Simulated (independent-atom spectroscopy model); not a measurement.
**Yb₅Pb₃: microprobe k-ratios**

Material: Yb₅Pb₃, density 9.463 g/cm³ (from a cell in the Crystallography Open Database). Simulated microprobe data: single-scattering Monte Carlo (8000 tracks, Dirac elastic cross sections, Joy-Luo stopping), k-ratios against notional pure-element standards, absorption on the way out, no fluorescence or Coster-Kronig feeding. H to Be give no line.

Beam 20 keV at normal incidence, take-off angle 52.5°.

```
 line  mass share (%)  k-ratio  k / mass fraction  escaping fraction  mean depth (nm)
Yb Lα            58.2    0.584               1.00               0.94              240
Pb Mα            41.8    0.301               0.72               0.54              310
```

Run: 0.78 s of CPU time on 1 thread of Intel(R) Xeon(R) Processor @ 2.60GHz (shared host), peak memory 0.87 GiB. The time includes the standards where they had not yet been cached.
